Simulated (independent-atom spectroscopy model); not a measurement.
Model calculation of the specular X-ray reflectivity by Parratt recursion with Névot-Croce roughness and Henke factors; no beam divergence or background; θ is the grazing angle of incidence, not 2θ. Photon energy 17479.3 eV (λ = 0.7093 Å).

Problem. A film of GaN lies on Si (density 2.33 g/cm³, roughness 0.73 nm). What thickness, density and surface roughness give this curve?

```
θ (°)  log₁₀ R
 0.09    -0.03
 0.13    -0.10
 0.17    -0.44
 0.21    -1.73
 0.25    -1.76
 0.29    -1.82
 0.33    -2.57
 0.37    -2.89
 0.41    -2.60
 0.45    -2.87
 0.49    -3.53
 0.53    -3.39
 0.57    -3.29
 0.61    -3.60
 0.65    -4.00
 0.69    -3.86
 0.73    -3.87
 0.77    -4.14
 0.81    -4.35
 0.85    -4.30
 0.89    -4.35
 0.93    -4.56
 0.97    -4.68
 1.01    -4.69
 1.05    -4.77
 1.09    -4.92
 1.13    -5.01
 1.17    -5.06
 1.21    -5.15
 1.25    -5.26
 1.29    -5.34
 1.33    -5.40
 1.37    -5.49
 1.41    -5.58
 1.45    -5.66
 1.49    -5.73
 1.53    -5.82
 1.57    -5.90
 1.61    -5.98
 1.65    -6.05
```

Solution. The curve was made with thickness 12.9 nm, density 5.98 g/cm³ and roughness 0.26 nm. In a fit the fringe spacing fixes the thickness, the fringe contrast, and the critical angle where the film's is the higher one, the density, and the decay at high angle the roughness. Three successive clear minima on this grid, from 0.49° to 0.81°, give λ/(2Δsin θ) ≈ 13 nm without a refraction correction.
